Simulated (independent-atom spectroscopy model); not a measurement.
Simulated ion backscattering from a thin film (Rutherford cross sections with L'Ecuyer screening, mean atomic weights, no energy loss or resonances); ideal resolution, and atoms about as light as the ion give no peak. Conditions: 2.3 MeV ⁴He ions, scattering angle 150°.

Q: Which composition gives this spectrum?

| energy (keV) | relative intensity |
| --- | --- |
| 1784 | 14.0 |
| 2034 | 100.0 |
| 2074 | 69.1 |

In this model the signal per atom, relative to the largest, is 0.202 for the peak at 1784, 0.724 for the peak at 2034, 1.00 for the peak at 2074.

A. NdCoSb₂
B. Nd₂CoSb₄
C. Nd₂Co₃Sb₂
D. Nd₂CoSb₂

A: A. Assignments: 1784 Co, 2034 Sb, 2074 Nd. Intensity over signal per atom gives Co 14.0/0.202 ≈ 69, Sb 100.0/0.724 ≈ 140, Nd 69.1/1.00 ≈ 69, in the ratio 1 : 2 : 1.
